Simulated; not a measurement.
TiSe2 (CdI2 type, P-3m1) at seven volumes, plane-wave PAW r²SCAN+D4, shape and atoms relaxed at each. One row is withheld.

```tsv
V (Å³/atom)	P (GPa)
20.321	3.88
20.991	?
21.661	0.91
22.331	0.00
23.001	-0.75
23.671	-1.09
24.341	-1.30
```

Q: Fit the shown pressures and predict the withheld one.

A: P = (3/2)B₀(x^(7/2) − x^(5/2))[1 + (3/4)(B′ − 4)(x − 1)] with x = (V₀/V)^(2/3). Least squares on the six rows gives V₀ = 22.300 Å³/atom, B₀ = 25.9 GPa, B′ = 11.13. At V = 20.991, x = 1.0412 and P = 2.16 GPa. The run itself gave 2.19 GPa.

The cell was relaxed with r²SCAN+D4 under the symmetry of its start; of distortions, only those at the zone centre were tested. The run is not spin-polarised.

Potentials: the later of the program's two PAW sets.
